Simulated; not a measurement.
GdZn (CsCl type, Pm-3m) at seven volumes, the unnamed program at the r²SCAN level (PAW), scaled uniformly. One row is withheld.

```json
[
 {"V (Å³/atom)": "20.938", "P (GPa)": "6.83"},
 {"V (Å³/atom)": "21.628", "P (GPa)": "?"},
 {"V (Å³/atom)": "22.318", "P (GPa)": "1.95"},
 {"V (Å³/atom)": "23.008", "P (GPa)": "0.00"},
 {"V (Å³/atom)": "23.699", "P (GPa)": "-1.69"},
 {"V (Å³/atom)": "24.389", "P (GPa)": "-3.14"},
 {"V (Å³/atom)": "25.079", "P (GPa)": "-4.40"}
]
```

**Question.** Fit the shown pressures and predict the withheld one.

**Answer.** P = (3/2)B₀(x^(7/2) − x^(5/2))[1 + (3/4)(B′ − 4)(x − 1)] with x = (V₀/V)^(2/3). Least squares on the six rows gives V₀ = 23.008 Å³/atom, B₀ = 60.3 GPa, B′ = 3.88. At V = 21.628, x = 1.0421 and P = 4.21 GPa. The run itself gave 4.21 GPa.

The workflow started from an entry of the Crystallography Open Database (COD). Its standing as an ambient phase is unchecked. The r²SCAN relaxation kept the symmetry of its start; its stability against distortions is not shown here. Magnetic state: ferromagnetic, chosen from 3 collinear starts compared on coarse meshes (ties went to the first, and starts can fall back to one state), not a proven ground state. The 4f shell is in the valence, and the state reached may lie above the lowest one. Other orbital occupations within this spin state were not tried. No Hubbard U is applied. Scalar-relativistic: spin–orbit coupling is off unless named, which matters more the heavier the elements.

Potentials: the later of the program's two PAW sets.
